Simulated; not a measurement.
LiNbO$_{3}$:
Space group R-3c, hexagonal axes (No. 167); a = b = 5.183 Å, c = 13.648 Å, α = β = 90.00°, γ = 120.00°

| atom | site | symmetry | x | y | z |
|---|---|---|---|---|---|
| Li | 6a | 32 | 0.0000 | 0.0000 | 0.2500 |
| Nb | 6b | -3. | 0.0000 | 0.0000 | 0.0000 |
| O | 18e | .2 | 0.3796 | 0.3796 | 0.2500 |
(The calculation used a cell of 10 atoms; values per cell refer to that cell.)

Relaxed at zero pressure with DFT-PBEsol with PAW potentials.

**Question.** The volume is raised by 6 % and shape and atoms relax at that volume. What pressure results, and how do the axes share the change?

**Answer.** -7.6 GPa; a 2.1 %, b 2.1 %, c 1.6 %; the energy rises by 16 meV/atom.

**Question.** The gap sampled on the k-mesh is 2.56 eV before. And after?

**Answer.** 2.37 eV.

**Question.** Give the new structure.

**Answer.** 
Space group R-3c, hexagonal axes (No. 167); a = 5.293 Å, b = 5.293 Å, c = 13.872 Å, α = 90.00°, β = 90.00°, γ = 120.00°

| atom | site | symmetry | x | y | z |
|---|---|---|---|---|---|
| Li | 6a | 32 | 0.0000 | 0.0000 | 0.2500 |
| Nb | 6b | -3. | 0.0000 | 0.0000 | 0.0000 |
| O | 18e | .2 | 0.3914 | 0.3914 | 0.2500 |

The phase is kept; no other phase was compared at this pressure.

The workflow started from a Materials Project entry (that database holds measured and hypothetical structures alike); the Crystallography Open Database files this formula in space group No. 167, but the cells were not matched. It is not the phase usual at ambient conditions (space group No. 161). The PBEsol relaxation kept the symmetry of its start; whether a distortion lowers the energy is not shown. The run is not spin-polarised. Scalar-relativistic: spin–orbit coupling is off unless named, which matters more the heavier the elements.

Potentials: the earlier of the program's two PAW sets. The files were generated under PBE; for other functionals the program regenerates the frozen cores, and for LDA and PBEsol the local potential too.
